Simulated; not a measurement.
Polymorphs and borrowed structures of TlAgI2

TlAgI2 was placed in 6 structures, taken from a database of computed structures, borrowed from other compounds or built from prototypes, and relaxed with PBEsol and then r2SCAN+rVV10 in a PAW code, symmetry kept. Energies are static, from a final single point; gaps are the least over its mesh and special points. Computed values for non-magnetic cells; some structures come from databases, others from prototypes and may be hypothetical.

| start | ends in | volume (Å³/atom) | energy, r2SCAN+rVV10 (meV/atom) | gap, r2SCAN+rVV10 (eV) | shaken (PBEsol) |
| --- | --- | --- | --- | --- | --- |
| AlCuO2 type (No. 166) | R-3m | 46.50 | 206 | 2.87 | distorts, same energy |
| KCrO2 type (No. 194) | P6_3/mmc | 33.90 | 51 | 1.59 | returns (8 atoms) |
| LiGaO2 type (No. 166) | R-3m | 33.96 | 45 | 2.18 | returns (8 atoms) |
| database cell I4/mcm (8 atoms) | I4/mcm | 32.94 | 0 | 1.76 | returns (8 atoms) |
| MgZrN2 type (No. 141) | I4_1/amd | 35.36 | 69 | 2.08 | falls 33 meV |
| GaCuS2 type (No. 122) | I-42d | 35.71 | 62 | 2.10 | falls 18 meV |

Energies count from the lowest cell; the last column tells what a randomly displaced small cell does when relaxed without symmetry, which tests only the distortions that fit it.

Of the symmetric cells the lowest is the one started from database cell I4/mcm (8 atoms), which ends in I4/mcm (No. 140), 45 meV an atom below the next (LiGaO2 type (No. 166)). Other structures, not tried here, could lie lower.

The falls are PBEsol's, in meV an atom on the shaken cell's own mesh; a cell that falls isn't a minimum, and its place in the table may change once it distorts.

The cells in order of energy (the first three):
- database cell I4/mcm (8 atoms): I4/mcm, 32.94 Å³ an atom. Around Tl lie 8 I at 3.59 Å; around Ag lie 4 I at 2.87 Å; around I lie 2 Ag at 2.87 Å and 4 Tl at 3.59 Å.
- LiGaO2 type (No. 166): R-3m, 33.96 Å³ an atom. Around Tl lie 6 I at 3.45 Å; around Ag lie 6 I at 3.06 Å; around I lie 3 Ag at 3.06 Å and 3 Tl at 3.45 Å.
- KCrO2 type (No. 194): P6_3/mmc, 33.90 Å³ an atom. Tl is surrounded by 6 I at 3.46 Å; Ag is surrounded by 6 I at 3.05 Å; I is surrounded by 3 Ag at 3.05 Å and 3 Tl at 3.46 Å.

The lowest symmetric cell:
```xyz
8
Lattice="-4.1446 4.1446 3.8350 4.1446 -4.1446 3.8350 4.1446 4.1446 -3.8350" Properties=species:S:1:pos:R:3 pbc="T T T"
Tl    0.0000    0.0000    1.9175
Tl    0.0000    0.0000    5.7525
Ag    0.0000    4.1446    1.9175
Ag    4.1446    0.0000    1.9175
I     2.6358   -1.5088    3.8350
I     1.5088    2.6358    3.8350
I     1.5088    5.6534    0.0000
I     2.6358    1.5088    0.0000
```

Spin-orbit coupling is left out; in compounds of Pb, Bi, Tl or Hg it can lower a gap by up to about 1 eV, split its edges or invert the bands.

Wall-clock times with 4 to 8 atoms in the input: r2SCAN+rVV10 single point (6 runs), 30 to 83 s each; r2SCAN+rVV10 relaxation (6 runs), 57 s to 6.9 min each; PBEsol relaxation (12 runs), 23 s to 8.9 min each. They ran on 2 to 4 threads of various AMD EPYC, Arm Neoverse and Intel Xeon processors. Launch command of the longest: `dft run input.yaml --threads 2 --pin off --max-ram 2211MiB --backend cpu --events-out ev --progress --plain --runs-dir out`. Each time covers all that its run computed. The hosts were shared with other jobs. The program was a development build.
